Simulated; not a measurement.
YNbN3 (cubic perovskite, space group No. 221), a = 4.0109 Å, b = 4.0109 Å, c = 4.0109 Å, α = 90.00°, β = 90.00°, γ = 90.00°.

Relaxed with PBEsol.

Question: Decompose the optical modes at the zone centre into irreducible representations, and say which are infrared and Raman allowed.

Answer: Point group m-3m: Γ_opt = 3T1u + T2u. Infrared: T1u. Raman: none.

Question: Assign frequencies (DFPT, PBEsol (plane waves, PAW)).

Answer: T1u 305i, T2u 253i, T1u 52, T1u 693 cm⁻¹.

Space group Pm-3m (cubic perovskite). The start of the workflow was typed in or built on a structure type; neither database checked (COD, Materials Project) lists it. Its standing as an ambient phase is unchecked. The cell was relaxed with PBEsol under the symmetry of its start. At this level the phase is dynamically unstable (imaginary phonons). The workflow began spin-polarised and lost its moments. As this level gives no gap, phonon frequencies hold no LO–TO term and depend on the k-mesh and smearing (Fermi–Dirac, 0.1 eV here).

Potentials: the earlier of the program's two PAW sets. The files were generated under PBE; for other functionals the program regenerates the frozen cores, and for LDA and PBEsol the local potential too.
